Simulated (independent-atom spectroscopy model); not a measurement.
**NaBiPCO₇: electron backscattering and penetration**

Material: NaBiPCO₇, density 3.56 g/cm³ (from a DFT-relaxed cell). Monte Carlo simulation with 6000 electron tracks, free-atom Dirac elastic cross sections and the Joy-Luo stopping power; no straggling, secondaries or channelling.

Beam tilt 0° from the normal.

| beam (keV) | backscatter coefficient | mean exit energy / beam energy | depth holding 99 % of tracks (nm) | median deposition depth (nm) | radius holding 90 % of exits (nm) |
| --- | --- | --- | --- | --- | --- |
| 3 | 0.27 | 0.69 | 130 | 44 | 64 |
| 15 | 0.31 | 0.70 | 1600 | 520 | 890 |
| 50 | 0.36 | 0.72 | 12000 | 3500 | 6500 |

Run: 1.7 s of CPU time on 1 thread of Intel(R) Xeon(R) Processor @ 2.60GHz (shared host), peak memory 0.87 GiB.
